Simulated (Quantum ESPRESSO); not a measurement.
Band energies of BiSb monolayer

```
BiSb
1.0
    4.16635     0.00000     0.00000
   -2.08318     3.60817     0.00000
    0.00000     0.00000    14.60000
Sb Bi
1 1
Direct
  0.33333   0.66667   0.05723
  0.00000   0.00000   0.94277
```

PBE (stringent potentials; pw.x of Quantum ESPRESSO, ONCV potentials, no spin-orbit coupling); path ΓMKΓ; energies in eV from the valence-band maximum.

| k (1/Å) | point | band 19 | band 20 | band 21 | band 22 | band 23 | band 24 | band 25 | band 26 |
|---|---|---|---|---|---|---|---|---|---|
| 0.00 | Γ | -12.20 | -7.26 | -0.81 | 0.00 | 0.00 | 1.06 | 2.74 | 2.74 |
| 0.11 |  | -12.16 | -7.27 | -0.79 | -0.53 | -0.10 | 1.49 | 2.61 | 2.83 |
| 0.33 |  | -11.86 | -7.33 | -2.08 | -0.72 | -0.65 | 1.38 | 3.07 | 3.25 |
| 0.54 |  | -11.32 | -7.67 | -3.03 | -1.21 | -1.00 | 1.05 | 2.99 | 3.45 |
| 0.76 |  | -10.74 | -8.23 | -3.22 | -1.58 | -1.53 | 1.38 | 2.40 | 3.44 |
| 0.87 | M | -10.63 | -8.35 | -3.20 | -1.69 | -1.57 | 1.49 | 2.27 | 3.43 |
| 1.12 |  | -10.49 | -8.41 | -3.25 | -2.20 | -1.69 | 1.90 | 2.72 | 3.05 |
| 1.37 | K | -10.29 | -8.54 | -3.53 | -2.09 | -1.94 | 1.36 | 3.33 | 3.34 |
| 1.56 |  | -10.50 | -8.35 | -3.28 | -2.50 | -1.50 | 1.64 | 2.76 | 3.59 |
| 1.65 |  | -10.74 | -8.13 | -2.98 | -2.69 | -1.23 | 1.93 | 2.44 | 3.61 |
| 1.83 |  | -11.30 | -7.66 | -2.76 | -2.14 | -0.80 | 1.96 | 2.52 | 3.50 |
| 2.01 |  | -11.78 | -7.37 | -2.19 | -1.14 | -0.68 | 1.92 | 2.52 | 3.49 |
| 2.20 |  | -12.09 | -7.27 | -1.06 | -0.77 | -0.30 | 1.84 | 2.43 | 3.02 |
| 2.38 | Γ | -12.20 | -7.26 | -0.81 | 0.00 | 0.00 | 1.06 | 2.74 | 2.74 |

The PBE gap is 1.05 eV and nearly direct: the edges lie at Γ and 63 % of the way from Γ to M, the smallest direct gap within 0.02 eV of it. Another conduction extremum on the path lies within 0.02 eV, too close to call.

Spin-orbit coupling is left out; with 6p states at a band edge it can lower the gap by many tenths of an eV, most of a small gap.

Geometry relaxed with PBEsol.

This is a model layer cut from the bulk structure; whether it is stable on its own was not checked.
